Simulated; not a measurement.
## Th3Au (antiAuCu3 structure)

The computed numbers are results of PBEsol, scalar-relativistic (no spin polarisation) in a plane-wave PAW code at 420 eV, Γ-centred 8×8×8 mesh, 0.05 eV Gaussian smearing; PAW files: the program's generated set soft_2.

```xyz
4
Lattice="4.7743 0.0000 0.0000 0.0000 4.7743 0.0000 0.0000 0.0000 4.7743" Properties=species:S:1:pos:R:3 pbc="T T T"
Th    0.0000    2.3871    2.3871
Th    2.3871    2.3871    0.0000
Th    2.3871    0.0000    2.3871
Au    0.0000    0.0000    0.0000
```

This is a trial structure made by placing the elements on a prototype's sites, so it needn't be the stable form.

Which orbitals carry the states at the Fermi level, and how many states are there?

Within 0.1 eV of it: Th 6d 63 %, Th 5f 27 % (shares among the projected shells; no valence p shell of Th is among them). The density of states at the Fermi level is about 5.1 states/eV per cell, averaged over 0.3 eV.

Density of states (tetrahedra, averaged over 0.5 eV; states/eV per cell of 4 atoms; energy in eV from the Fermi level; projections on Löwdin-orthogonalised atomic orbitals, summed over sites):

```tsv
E	total	Th 5f	Th 6d	Au 5d	Th 7s	Au 6s
-6.10	0.0	0.0	0.0	0.0	0.0	0.0
-5.60	0.2	0.0	0.0	0.0	0.1	0.1
-5.10	1.0	0.0	0.3	0.2	0.2	0.2
-4.60	10.9	0.1	1.5	8.2	0.4	0.5
-4.10	11.1	0.2	0.7	9.3	0.2	0.5
-3.60	1.0	0.0	0.3	0.2	0.1	0.3
-3.10	0.4	0.0	0.3	0.0	0.1	0.0
-2.60	1.5	0.1	0.8	0.0	0.4	0.0
-2.10	1.7	0.1	1.0	0.1	0.4	0.0
-1.60	3.6	0.3	2.5	0.1	0.4	0.1
-1.10	4.9	0.4	3.4	0.3	0.5	0.0
-0.60	5.9	0.8	4.2	0.3	0.3	0.0
-0.10	5.4	1.2	3.4	0.2	0.2	0.0
0.40	5.8	2.2	2.9	0.1	0.2	0.0
0.90	6.6	3.7	2.2	0.1	0.2	0.0
1.40	9.4	6.5	2.2	0.1	0.2	0.0
1.90	17.4	14.7	2.0	0.1	0.2	0.0
2.40	12.1	10.7	0.9	0.1	0.2	0.0
2.90	16.9	15.3	1.1	0.1	0.1	0.0
3.40	17.5	15.7	1.4	0.1	0.1	0.0
```

With 55 valence electrons in the calculation's cell and no magnetic order, the bands, two electrons each, can't all be full or empty: band theory demands a metal. (Only strong correlation, outside this picture, could make a Mott insulator of it.)

For elements this heavy, spin–orbit coupling would shift levels and gaps; it isn't included here.

Cost: the PBEsol single point behind this (4 atoms in its input) needed 17 s on 4 threads (processor not recorded). The program was a development build.
